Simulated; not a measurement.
A run. Input:

Input:
```yaml
crystal:
  lattice:
    - [3.8567781753, 0.0, 0.0]
    - [0.0, 3.8567781753, 0.0]
    - [0.0, 0.0, 6.1140214572]
  atoms:
    - { symbol: Mg, position: [0.0, 0.5, 0.3187606303] }
    - { symbol: Mg, position: [0.5, 0.0, 0.6812393697] }
    - { symbol: Co, position: [0.0, 0.0, 0.0] }
    - { symbol: Co, position: [0.5, 0.5, 0.0] }
    - { symbol: Ge, position: [0.0, 0.5, 0.7756127436] }
    - { symbol: Ge, position: [0.5, 0.0, 0.2243872564] }
kpoints:
  mp_grid: { grid: [11, 11, 7] }
hamiltonian:
  xc: r2scan
  pseudopotentials: { paw: { folder: ./paw }, kind: paw }
scf:
  occupations: { method: gaussian, width: 0.05 }
relax:
  f_tol: 0.01
  max_steps: 60
  cell: { stress_tol: 0.015 }
output: { eigenvalues: true }
```

Output (shortened):

```
Pseudopotential: Mg, paw, valence charge 10
Pseudopotential: Co, paw, valence charge 17
Pseudopotential: Ge, paw, valence charge 14
Functional definition: r2SCAN
Crystal: 6 atoms, lattice volume = 90.944 Å³
Basis set: ecut = 500 eV, 2275 PW (Γ), exchange–correlation on 120×120×180 points (64 copies of the dense FFT grid, shifted against one another)
Bands: 50, of which v1, the nominal top of the filled ones, is band 41 counted from 1 (40 counted from 0)
Symmetry: 16 space group operations
Space group: P4/nmm (ITA 129), of the structure as read, at distance tolerance 4.5e-5 Å
k-points: 84 of 847
SCF iter   1: F=—  HF=-22724.243772 eV  |F-HF|=—  |Δ(HF+E_count)|=         —  Δρ=1.49e-1  dr2=2.47e1  dr2_τ=2.91e-1  ethr=3.10e-3  ⟨swp⟩=6.0  Hψ=14274  notcnv=0  defer=8
preconditioner: auto → Kerker (q_TF=auto, 2.682 Å⁻¹)
SCF iter   2: F=—  HF=-22725.226230 eV  |F-HF|=—  |Δ(HF+E_count)|=   9.82e-1  Δρ=1.69e-1  dr2=1.61e1  dr2_τ=1.90e-1  ethr=3.10e-3  ⟨swp⟩=3.0  Hψ=9466  notcnv=0  defer=275
SCF iter   3: F=—  HF=-22723.078232 eV  |F-HF|=—  |Δ(HF+E_count)|=    2.15e0  Δρ=2.78e-2  dr2=1.64e0  dr2_τ=1.30e-2  ethr=3.10e-3  ⟨swp⟩=3.0  Hψ=8921  notcnv=0  defer=270
SCF iter   4: F=—  HF=-22723.001347 eV  |F-HF|=—  |Δ(HF+E_count)|=   7.69e-2  Δρ=8.92e-3  dr2=3.21e-1  dr2_τ=2.05e-3  ethr=2.00e-3  ⟨swp⟩=2.5  Hψ=5724  notcnv=0  defer=252
SCF iter   5: F=—  HF=-22723.008525 eV  |F-HF|=—  |Δ(HF+E_count)|=   7.18e-3  Δρ=1.44e-2  dr2=1.58e-1  dr2_τ=1.52e-3  ethr=3.92e-4  ⟨swp⟩=2.2  Hψ=4876  notcnv=0  defer=252
SCF iter   6: F=—  HF=-22723.004272 eV  |F-HF|=—  |Δ(HF+E_count)|=   4.25e-3  Δρ=2.89e-3  dr2=3.31e-2  dr2_τ=7.68e-5  ethr=1.92e-4  ⟨swp⟩=2.1  Hψ=5519  notcnv=0  defer=253
SCF iter   7: F=—  HF=-22723.003904 eV  |F-HF|=—  |Δ(HF+E_count)|=   3.68e-4  Δρ=3.89e-3  dr2=2.18e-2  dr2_τ=6.64e-5  ethr=4.04e-5  ⟨swp⟩=2.2  Hψ=5818  notcnv=0  defer=258
SCF iter   8: F=—  HF=-22723.003028 eV  |F-HF|=—  |Δ(HF+E_count)|=   8.76e-4  Δρ=8.23e-4  dr2=5.82e-4  dr2_τ=4.97e-6  ethr=2.66e-5  ⟨swp⟩=2.0  Hψ=5056  notcnv=0  defer=258
SCF iter  13: F=-22723.003146 eV  HF=-22723.003146 eV  |F-HF|=6.46e-8  |Δ(HF+E_count)|=   5.30e-8  Δρ=1.04e-5  dr2=8.10e-8  dr2_τ=5.38e-10  ethr=1.22e-10  ⟨swp⟩=11.0  Hψ=18617  notcnv=0
SCF 1 converged in 13 iterations: F = -22723.003146 eV  dr2 = 8.10e-8
relax step   1: F+E_penalty+E_count = -22723.00314639 eV  Δ(F+E_penalty+E_count) = +0.000e0 eV  max|allowed force component| = 1.405e-2 eV/Å  Δτ_max = 0.0000 Å  P = +0.012 GPa  Ω = 90.944 Å³  (13 SCF iters, dr2 threshold 1.00e-7 eV, accepted)
Crystal: 6 atoms, lattice volume = 91.022 Å³
iter 1 solved again at ethr=1.02e-8 eV; its pass at ethr=3.10e-3 eV (dr2=8.35e-6 eV) is discarded
SCF iter   1: F=—  HF=-22723.003079 eV  |F-HF|=—  |Δ(HF+E_count)|=         —  Δρ=1.53e-4  dr2=8.94e-6  dr2_τ=5.88e-5  ethr=1.02e-8  ⟨swp⟩=3.0  Hψ=19379  notcnv=0
preconditioner: auto → Kerker (q_TF=auto, 2.681 Å⁻¹)
SCF iter   2: F=—  HF=-22723.003163 eV  |F-HF|=—  |Δ(HF+E_count)|=   8.39e-5  Δρ=9.05e-5  dr2=3.33e-6  dr2_τ=6.96e-8  ethr=1.02e-8  ⟨swp⟩=2.0  Hψ=7653  notcnv=0
SCF iter   3: F=—  HF=-22723.003165 eV  |F-HF|=—  |Δ(HF+E_count)|=   1.83e-6  Δρ=6.97e-5  dr2=3.29e-6  dr2_τ=3.33e-8  ethr=4.06e-9  ⟨swp⟩=2.0  Hψ=5435  notcnv=0
SCF iter   4: F=—  HF=-22723.003165 eV  |F-HF|=—  |Δ(HF+E_count)|=   2.10e-7  Δρ=5.96e-5  dr2=2.47e-6  dr2_τ=1.29e-8  ethr=4.01e-9  ⟨swp⟩=2.0  Hψ=5237  notcnv=0
SCF iter   5: F=—  HF=-22723.003165 eV  |F-HF|=—  |Δ(HF+E_count)|=   1.25e-7  Δρ=2.16e-5  dr2=3.37e-7  dr2_τ=3.02e-9  ethr=3.02e-9  ⟨swp⟩=1.1  Hψ=4208  notcnv=0
SCF iter   6: F=-22723.003165 eV  HF=-22723.003165 eV  |F-HF|=1.20e-8  |Δ(HF+E_count)|=   3.49e-8  Δρ=4.13e-6  dr2=2.13e-8  dr2_τ=2.07e-10  ethr=3.55e-11  ⟨swp⟩=3.2  Hψ=17174  notcnv=0
SCF 2 converged in 6 iterations: F = -22723.003165 eV  dr2 = 2.13e-8
relax step   2: F+E_penalty+E_count = -22723.00316472 eV  Δ(F+E_penalty+E_count) = -1.833e-5 eV  max|allowed force component| = 6.711e-3 eV/Å  Δτ_max = 0.0016 Å  P = -0.033 GPa  Ω = 91.022 Å³  energy of the carried Pulay correction = -2.852e-5 eV  (6 SCF …
Crystal: 6 atoms, lattice volume = 90.992 Å³
iter 1 solved again at ethr=1.20e-8 eV; its pass at ethr=3.10e-3 eV (dr2=9.84e-6 eV) is discarded
SCF iter   1: F=—  HF=-22723.003170 eV  |F-HF|=—  |Δ(HF+E_count)|=         —  Δρ=9.07e-5  dr2=9.27e-6  dr2_τ=1.58e-5  ethr=1.20e-8  ⟨swp⟩=2.2  Hψ=14509  notcnv=0
preconditioner: auto → Kerker (q_TF=auto, 2.681 Å⁻¹)
SCF iter   2: F=—  HF=-22723.003189 eV  |F-HF|=—  |Δ(HF+E_count)|=   1.92e-5  Δρ=8.66e-5  dr2=4.25e-6  dr2_τ=7.32e-8  ethr=1.13e-8  ⟨swp⟩=2.0  Hψ=7475  notcnv=0
SCF iter   3: F=—  HF=-22723.003188 eV  |F-HF|=—  |Δ(HF+E_count)|=   8.21e-7  Δρ=5.72e-5  dr2=4.29e-6  dr2_τ=3.71e-8  ethr=5.18e-9  ⟨swp⟩=2.0  Hψ=5144  notcnv=0
SCF iter   4: F=—  HF=-22723.003188 eV  |F-HF|=—  |Δ(HF+E_count)|=   1.52e-7  Δρ=9.63e-6  dr2=2.03e-7  dr2_τ=3.73e-9  ethr=5.18e-9  ⟨swp⟩=1.6  Hψ=4283  notcnv=0
SCF iter   5: F=—  HF=-22723.003188 eV  |F-HF|=—  |Δ(HF+E_count)|=   2.07e-8  Δρ=7.40e-6  dr2=5.95e-8  dr2_τ=1.48e-9  ethr=2.47e-10  ⟨swp⟩=1.8  Hψ=4867  notcnv=0
SCF iter   6: F=—  HF=-22723.003188 eV  |F-HF|=—  |Δ(HF+E_count)|=   3.62e-9  Δρ=3.60e-6  dr2=1.57e-8  dr2_τ=1.06e-10  ethr=7.26e-11  ⟨swp⟩=2.0  Hψ=5206  notcnv=0
SCF iter   7: F=—  HF=-22723.003188 eV  |F-HF|=—  |Δ(HF+E_count)|=  8.88e-10  Δρ=2.88e-6  dr2=7.34e-9  dr2_τ=3.17e-11  ethr=1.92e-11  ⟨swp⟩=1.0  Hψ=4203  notcnv=0
SCF iter   8: F=-22723.003188 eV  HF=-22723.003188 eV  |F-HF|=1.46e-11  |Δ(HF+E_count)|=  3.27e-11  Δρ=5.14e-7  dr2=2.83e-10  dr2_τ=3.46e-12  ethr=4.33e-12  ⟨swp⟩=4.1  Hψ=13589  notcnv=0
SCF 3 converged in 8 iterations: F = -22723.003188 eV  dr2 = 2.83e-10
relax step   3: F+E_penalty+E_count = -22723.00318813 eV  Δ(F+E_penalty+E_count) = -2.341e-5 eV  max|allowed force component| = 1.641e-3 eV/Å  Δτ_max = 0.0012 Å  P = -0.006 GPa  Ω = 90.992 Å³  energy of the carried Pulay correction = -1.751e-5 eV  (8 SCF …
Crystal: 6 atoms, lattice volume = 90.992 Å³
iter 1 solved again at ethr=9.09e-8 eV; its pass at ethr=3.10e-3 eV (dr2=7.45e-5 eV) is discarded
SCF iter   1: F=—  HF=-22723.003206 eV  |F-HF|=—  |Δ(HF+E_count)|=         —  Δρ=2.68e-6  dr2=4.95e-9  dr2_τ=1.53e-9  ethr=9.09e-8  ⟨swp⟩=4.0  Hψ=27449  notcnv=0
preconditioner: auto → Kerker (q_TF=auto, 2.681 Å⁻¹)
SCF iter   2: F=—  HF=-22723.003207 eV  |F-HF|=—  |Δ(HF+E_count)|=   8.69e-7  Δρ=2.88e-6  dr2=5.71e-9  dr2_τ=8.91e-11  ethr=6.04e-12  ⟨swp⟩=3.0  Hψ=10867  notcnv=0
SCF iter   3: F=—  HF=-22723.003207 eV  |F-HF|=—  |Δ(HF+E_count)|=  4.87e-10  Δρ=1.48e-6  dr2=1.35e-9  dr2_τ=4.51e-11  ethr=6.04e-12  ⟨swp⟩=2.0  Hψ=5107  notcnv=0
SCF iter   4: F=—  HF=-22723.003207 eV  |F-HF|=—  |Δ(HF+E_count)|=  1.67e-10  Δρ=7.55e-7  dr2=3.88e-10  dr2_τ=1.13e-11  ethr=1.65e-12  ⟨swp⟩=1.0  Hψ=4200  notcnv=0
SCF iter   5: F=—  HF=-22723.003207 eV  |F-HF|=—  |Δ(HF+E_count)|=  3.27e-11  Δρ=1.10e-7  dr2=2.11e-11  dr2_τ=3.74e-13  ethr=1.00e-12  ⟨swp⟩=1.0  Hψ=4203  notcnv=0
SCF iter   6: F=—  HF=-22723.003207 eV  |F-HF|=—  |Δ(HF+E_count)|=  7.28e-12  Δρ=2.16e-7  dr2=4.83e-11  dr2_τ=1.90e-13  ethr=1.00e-12  ⟨swp⟩=1.0  Hψ=4200  notcnv=0  recentre
SCF iter   7: F=-22723.003207 eV  HF=-22723.003207 eV  |F-HF|=1.09e-11  |Δ(HF+E_count)|=  3.64e-12  Δρ=3.25e-8  dr2=2.58e-12  dr2_τ=2.59e-14  ethr=1.00e-12  ⟨swp⟩=4.5  Hψ=18235  notcnv=0
SCF 4 converged in 7 iterations: F = -22723.003207 eV  dr2 = 2.58e-12
relax step   4: F+E_penalty+E_count = -22723.00320656 eV  Δ(F+E_penalty+E_count) = -1.843e-5 eV  max|allowed force component| = 1.644e-3 eV/Å  Δτ_max = 0.0000 Å  P = -0.006 GPa  Ω = 90.992 Å³  stress off target by 6.05e-3 GPa  SCF on the basis re-selected at …
basis re-selected at this cell: Δ(F+E_penalty+E_count) = -1.843e-5 eV, ΔP = +0.000 GPa vs the last step
the relaxation is at rest under the 16 symmetry operations that the run kept from its start: a minimum is not shown …
SCF converged after 7 iterations
Free energy (F): -22723.003207 eV
Harris-Foulkes:  -22723.003207 eV  (|F-HF|=1.09e-11)
Internal energy: -22722.999679 eV  (E = F + TS)
E sigma→0 (E₀):  -22723.001443 eV
Entropy (-TS):   -0.003527 eV (-0.588 meV/atom)
Fermi energy:    11.980340 eV
--- Per-component energies (eV) ---
  E_band       = -1578.901982
  E_kinetic    = 920.034779
  E_local      = -15396.660631  (includes V_loc(G=0)·N_el)
  E_nonlocal   = 1711.863048
  E_hartree    = 6767.717736
  E_xc         = -357.248280
  E_vxc        = -470.171946  (∫ρ·V_xc dr)
  E_paw        = -7842.173832  (= ΣΔE_a)
  E_vpaw       = -1910.656378  (= ΣTr[D̂ρ^β])
  E_aug_tail   = -0.000188  (compensation charges beyond the density's cutoff)
  E_vtau       = 31.253689  (kinetic-family band-sum trace: ∫τ·v_τ [+ j·A + Jᵃ·Aᵃ] dr)
  E_ewald      = -8523.717963
  E_core_change = -2.814348  (= ΣΔE_core)
  E_smearing   = -0.003527  (= −TS)
  E_closure    =  0.000000  (closes the sum)
  Σ components = -22723.003207   (vs F -22723.003207, Δ=0.00e0)
  [band-id]    e_kinetic+e_local+e_nonlocal+2·e_hartree+e_vxc+e_vpaw+e_augmentation_tail+e_vtau = -1578.902157   (vs E_band -1578.901982, Δ=-1.74e-4)
--- Forces (eV/Å), atoms counted from 1 ---
  atom   1  Mg     0.00000000     0.00000000     0.00061853
  atom   2  Mg     0.00000000     0.00000000    -0.00061853
  atom   3  Co     0.00000000     0.00000000     0.00000000
  atom   4  Co     0.00000000     0.00000000     0.00000000
  atom   5  Ge     0.00000000     0.00000000     0.00164427
  atom   6  Ge     0.00000000     0.00000000    -0.00164427
  max |Σ_I F_I| component: 1.02e-17 eV/Å
--- Stress (GPa, compression-positive) ---
       -0.005786       0.000000       0.000000
        0.000000      -0.005786       0.000000
        0.000000       0.000000      -0.006049
  P = ⅓ Tr σ = -0.0059 GPa (-0.059 kbar)
--- Band table (eV; the first three rows and the last of 84) ---
  k-point 0: bands = ["-86.2412", "-86.2294", "-66.8643", "-66.8639", "-48.2253", "-48.2253", "-48.1606", "-48.1606", "-48.0412", "-48.0267", "-31.9793", "-31.9793", "-31.9765", "-31.9765", "-31.9435", "-31.9392", "-12.9106", "-12.9049", "-12.8974", …
  k-point 1: bands = ["-86.2412", "-86.2294", "-66.8643", "-66.8639", "-48.2253", "-48.2253", "-48.1606", "-48.1606", "-48.0412", "-48.0267", "-31.9793", "-31.9793", "-31.9765", "-31.9765", "-31.9435", "-31.9393", "-12.9105", "-12.9050", "-12.8973", …
  k-point 2: bands = ["-86.2412", "-86.2294", "-66.8643", "-66.8638", "-48.2253", "-48.2253", "-48.1606", "-48.1606", "-48.0412", "-48.0267", "-31.9793", "-31.9793", "-31.9765", "-31.9765", "-31.9433", "-31.9394", "-12.9103", "-12.9052", "-12.8971", …
  k-point 83: bands = ["-86.2353", "-86.2351", "-66.8640", "-66.8640", "-48.2331", "-48.2318", "-48.1560", "-48.1547", "-48.0339", "-48.0336", "-31.9815", "-31.9814", "-31.9779", "-31.9778", "-31.9411", "-31.9410", "-12.9014", "-12.9013", "-12.8957", …
--- Relaxed structure (3 steps of the walk, 3 accepted, 1 SCFs on fresh bases) ---
  F+E_penalty+E_count = -22723.00320656 eV   max|allowed force component| = 1.644e-3 eV/Å   (the final SCF, on the basis selected at the relaxed cell)
  cell:  # Å, volume = 90.9918 Å³
    - [3.8558239113011212, 0.0, 0.0]
    - [0.0, 3.8558239113011212, 0.0]
    - [0.0, 0.0, 6.120233758895467]
  atoms:
    - { symbol: Mg, position: [0.0, 0.5, 0.31876458257861096] }
    - { symbol: Mg, position: [0.5, 0.0, 0.6812354174213889] }
    - { symbol: Co, position: [0.0, 0.0, 0.0] }
    - { symbol: Co, position: [0.5, 0.5, 0.0] }
    - { symbol: Ge, position: [0.0, 0.5, 0.7758697576711789] }
    - { symbol: Ge, position: [0.5, 0.0, 0.22413024232882117] }
```

Cost: about 5 core-minutes (a rough figure) on shared cores.

The workflow started from a Materials Project entry (that database holds measured and hypothetical structures alike); the Crystallography Open Database copy checked does not list it. Its standing as an ambient phase is unchecked. The cell was relaxed with r²SCAN under the symmetry of its start; whether a distortion lowers the energy is not shown. The run is not spin-polarised. Scalar-relativistic: spin–orbit coupling is off unless named, which matters more the heavier the elements.

Potentials: the earlier of the program's two PAW sets. The files were generated under PBE; for other functionals the program regenerates the frozen cores, and for LDA and PBEsol the local potential too.

The program is a plane-wave DFT code.
